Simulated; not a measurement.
Input file for the program:

Input:
```yaml
crystal:
  lattice:
    - [4.5206593752, 0.0, 0.0]
    - [0.0, 5.2823131754, 0.0]
    - [0.0, 0.0, 3.2879149309]
  atoms:
    - { symbol: In, position: [0.5, 0.5, 0.5] }
    - { symbol: In, position: [0.0, 0.0, 0.0] }
    - { symbol: H, position: [0.5, 0.0, 0.5] }
    - { symbol: H, position: [0.0, 0.5, 0.0] }
    - { symbol: O, position: [0.2789602934, 0.8689539022, 0.5] }
    - { symbol: O, position: [0.7210397066, 0.1310460978, 0.5] }
    - { symbol: O, position: [0.7789602934, 0.6310460978, 0.0] }
    - { symbol: O, position: [0.2210397066, 0.3689539022, 0.0] }
kpoints:
  mp_grid: { grid: [6, 5, 8] }
basis: { xc_grid: 2 }
hamiltonian:
  xc: pbesol
  pseudopotentials: { kind: paw }
scf:
  occupations: { method: gaussian, width: 0.01 }
relax:
  f_tol: 0.002
  max_steps: 60
  cell: { stress_tol: 0.03 }
output: { eigenvalues: true }
```

Output (shortened):

```
Pseudopotential: In, paw, valence charge 13
Pseudopotential: H, paw, valence charge 1
Pseudopotential: O, paw, valence charge 6
Functional definition: PBEsol
Crystal: 8 atoms, lattice volume = 78.514 Å³
Basis set: ecut = 420 eV, 1541 PW (Γ), exchange–correlation on 64×72×48 points (8 copies of the dense FFT grid, shifted against one another)
Bands: 34, of which v1, the nominal top of the filled ones, is band 26 counted from 1 (25 counted from 0)
Symmetry: 8 space group operations
Space group: Pnnm (ITA 58), of the structure as read, at distance tolerance 4.3e-5 Å
k-points: 60 of 240
SCF iter   1: F=—  HF=-13326.983049 eV  |F-HF|=—  |Δ(HF+E_count)|=         —  Δρ=1.51e-2  dr2=1.50e-1  ethr=1.77e-3  ⟨swp⟩=6.3  Hψ=8729  notcnv=0
preconditioner: auto → Resta (q_TF=auto, 2.547 Å⁻¹)
SCF iter   2: F=—  HF=-13326.941014 eV  |F-HF|=—  |Δ(HF+E_count)|=   4.20e-2  Δρ=3.01e-3  dr2=4.20e-3  ethr=2.88e-4  ⟨swp⟩=2.1  Hψ=3411  notcnv=0  defer=215
SCF iter   3: F=—  HF=-13326.940198 eV  |F-HF|=—  |Δ(HF+E_count)|=   8.17e-4  Δρ=1.34e-3  dr2=1.17e-3  ethr=8.07e-6  ⟨swp⟩=3.0  Hψ=3673  notcnv=0  defer=215
SCF iter   4: F=—  HF=-13326.940060 eV  |F-HF|=—  |Δ(HF+E_count)|=   1.38e-4  Δρ=2.57e-4  dr2=4.07e-5  ethr=2.26e-6  ⟨swp⟩=3.0  Hψ=3648  notcnv=0  defer=215
SCF iter   5: F=—  HF=-13326.940063 eV  |F-HF|=—  |Δ(HF+E_count)|=   2.97e-6  Δρ=5.83e-5  dr2=2.37e-6  ethr=7.83e-8  ⟨swp⟩=2.1  Hψ=2668  notcnv=0  defer=215
SCF iter   6: F=-13326.940066 eV  HF=-13326.940066 eV  |F-HF|=4.56e-9  |Δ(HF+E_count)|=   2.54e-6  Δρ=1.09e-5  dr2=6.56e-8  ethr=1.92e-10  ⟨swp⟩=8.3  Hψ=10628  notcnv=0
SCF 1 converged in 6 iterations: F = -13326.940066 eV  dr2 = 6.56e-8
relax step   1: F+E_penalty+E_count = -13326.94006558 eV  Δ(F+E_penalty+E_count) = +0.000e0 eV  max|allowed force component| = 1.238e-3 eV/Å  Δτ_max = 0.0000 Å  P = +0.000 GPa  Ω = 78.514 Å³  (6 SCF iters, dr2 threshold 1.00e-7 eV, accepted)
Crystal: 8 atoms, lattice volume = 78.514 Å³
iter 1 solved again at ethr=2.77e-8 eV; its pass at ethr=3.10e-3 eV (dr2=1.44e-5 eV) is discarded
SCF iter   1: F=—  HF=-13326.940084 eV  |F-HF|=—  |Δ(HF+E_count)|=         —  Δρ=1.12e-5  dr2=6.76e-8  ethr=2.77e-8  ⟨swp⟩=3.9  Hψ=15086  notcnv=0
preconditioner: auto → Resta (q_TF=auto, 2.547 Å⁻¹)
SCF iter   2: F=—  HF=-13326.940066 eV  |F-HF|=—  |Δ(HF+E_count)|=   1.82e-5  Δρ=4.65e-6  dr2=1.63e-8  ethr=1.30e-10  ⟨swp⟩=2.4  Hψ=3652  notcnv=0
SCF iter   3: F=—  HF=-13326.940066 eV  |F-HF|=—  |Δ(HF+E_count)|=   1.14e-8  Δρ=2.58e-6  dr2=6.08e-9  ethr=3.13e-11  ⟨swp⟩=2.0  Hψ=2426  notcnv=0
SCF iter   4: F=—  HF=-13326.940066 eV  |F-HF|=—  |Δ(HF+E_count)|=   7.10e-9  Δρ=4.62e-7  dr2=1.17e-10  ethr=1.17e-11  ⟨swp⟩=2.3  Hψ=3497  notcnv=0
SCF iter   5: F=-13326.940066 eV  HF=-13326.940066 eV  |F-HF|=7.28e-12  |Δ(HF+E_count)|=  1.06e-10  Δρ=9.18e-8  dr2=4.07e-12  ethr=1.00e-12  ⟨swp⟩=6.3  Hψ=9234  notcnv=0
SCF 2 converged in 5 iterations: F = -13326.940066 eV  dr2 = 4.07e-12
relax step   2: F+E_penalty+E_count = -13326.94006561 eV  Δ(F+E_penalty+E_count) = -2.632e-8 eV  max|allowed force component| = 1.218e-3 eV/Å  Δτ_max = 0.0000 Å  P = +0.001 GPa  Ω = 78.514 Å³  stress off target by 1.98e-2 GPa  SCF on the basis re-selected at …
basis re-selected at this cell: Δ(F+E_penalty+E_count) = -2.632e-8 eV, ΔP = +0.001 GPa vs the last step
the relaxation is at rest under the 8 symmetry operations that the run kept from its start: a minimum is not shown …
SCF converged after 5 iterations
Stability not checked: this state was not tested for a lower state beside it, because too few of the mixer's solves of this state at the end of the SCF gave a …
Free energy (F): -13326.940066 eV
Harris-Foulkes:  -13326.940066 eV  (|F-HF|=7.28e-12)
Internal energy: -13326.940066 eV  (E = F + TS)
E sigma→0 (E₀):  -13326.940066 eV
Fermi energy:    8.462416 eV
--- Per-component energies (eV) ---
  E_band       = -42.248349
  E_kinetic    = 1217.709107
  E_local      = -3365.993525  (includes V_loc(G=0)·N_el)
  E_nonlocal   = 941.718300
  E_hartree    = 1263.007542
  E_xc         = -732.659008
  E_vxc        = -593.250733  (∫ρ·V_xc dr)
  E_paw        = -8791.103714  (= ΣΔE_a)
  E_vpaw       = -768.454626  (= ΣTr[D̂ρ^β])
  E_aug_tail   = 0.007978  (compensation charges beyond the density's cutoff)
  E_ewald      = -3860.239702
  E_core_change = 0.612957  (= ΣΔE_core)
  E_smearing   =  0.000000  (= −TS)
  E_closure    =  0.000000  (closes the sum)
  Σ components = -13326.940066   (vs F -13326.940066, Δ=0.00e0)
  [band-id]    e_kinetic+e_local+e_nonlocal+2·e_hartree+e_vxc+e_vpaw+e_augmentation_tail = -42.248415   (vs E_band -42.248349, Δ=-6.56e-5)
--- Forces (eV/Å), atoms counted from 1 ---
  atom   1  In     0.00000000     0.00000000     0.00000000
  atom   2  In     0.00000000     0.00000000     0.00000000
  atom   3  H      0.00000000     0.00000000     0.00000000
  atom   4  H      0.00000000     0.00000000     0.00000000
  atom   5  O      0.00121761    -0.00093977     0.00000000
  atom   6  O     -0.00121761     0.00093977     0.00000000
  atom   7  O      0.00121761     0.00093977     0.00000000
  atom   8  O     -0.00121761    -0.00093977     0.00000000
  max |Σ_I F_I| component: 0.00e0 eV/Å
--- Stress (GPa, compression-positive) ---
        0.017932       0.000000       0.000000
        0.000000       0.005016       0.000000
        0.000000       0.000000      -0.019829
  P = ⅓ Tr σ = 0.0010 GPa (0.010 kbar)
--- Band table (eV; the first three rows and the last of 60) ---
  k-point 0: bands = ["-10.8213", "-10.1178", "-8.5884", "-8.5142", "-4.8527", "-4.6474", "-4.5653", "-4.5543", "-4.5362", "-4.3657", "-4.2617", "-4.2590", "-4.2119", "-3.6314", "1.4555", "2.4727", "3.1755", "3.7366", "4.9936", "5.0991", "6.3511", "7.0875", …
  k-point 1: bands = ["-10.7442", "-10.0870", "-8.6462", "-8.5817", "-4.7947", "-4.6002", "-4.5376", "-4.4517", "-4.4257", "-4.3602", "-4.2668", "-4.2632", "-4.2235", "-3.6851", "1.5118", "2.4293", "3.0395", "3.9022", "4.9785", "5.1249", "5.7008", "6.9175", …
  k-point 2: bands = ["-10.5400", "-10.0228", "-8.7762", "-8.7330", "-4.6534", "-4.5157", "-4.4441", "-4.3742", "-4.3671", "-4.3332", "-4.2824", "-4.0827", "-4.0617", "-3.8294", "1.6962", "2.3139", "2.7140", "4.3477", "4.5954", "5.0379", "5.0824", "6.1501", …
  k-point 59: bands = ["-10.0839", "-10.0839", "-8.8503", "-8.8503", "-4.4859", "-4.4859", "-4.3508", "-4.3508", "-4.3095", "-4.3095", "-4.1589", "-4.1589", "-3.9050", "-3.9050", "2.2604", "2.2604", "2.5035", "2.5035", "4.6815", "4.6815", "5.7972", "5.7972", …
--- Relaxed structure (1 steps of the walk, 1 accepted, 1 SCFs on fresh bases) ---
  F+E_penalty+E_count = -13326.94006561 eV   max|allowed force component| = 1.218e-3 eV/Å   (the final SCF, on the basis selected at the relaxed cell)
  cell:  # Å, volume = 78.5139 Å³
    - [4.5206593752, 0.0, 0.0]
    - [0.0, 5.2823131754, 0.0]
    - [0.0, 0.0, 3.2879149309]
  atoms:
    - { symbol: In, position: [0.5000000000000001, 0.5, 0.5] }
    - { symbol: In, position: [0.0, 0.0, 0.0] }
    - { symbol: H, position: [0.5000000000000001, 0.0, 0.5] }
    - { symbol: H, position: [0.0, 0.5, 0.0] }
    - { symbol: O, position: [0.27896029340000006, 0.8689539022000001, 0.5] }
    - { symbol: O, position: [0.7210397066000002, 0.1310460978, 0.5] }
    - { symbol: O, position: [0.7789602934000001, 0.6310460978, 0.0] }
    - { symbol: O, position: [0.22103970660000002, 0.3689539022, 0.0] }
```

Cost: about 16 core-seconds (a rough figure) on shared cores.

The first step of the workflow began from a Materials Project structure, measured or hypothetical; the Crystallography Open Database copy checked does not list it. COD files the formula under space group No. 31, so this cell is another polymorph or a model. Whether it is the stable phase at ambient conditions was not checked. The cell was relaxed with PBEsol under the symmetry of its start; its stability against distortions is not shown here. Scalar-relativistic: spin–orbit coupling is off unless named, which matters more the heavier the elements.

Potentials: the later of the program's two PAW sets.

The program is a plane-wave DFT code.
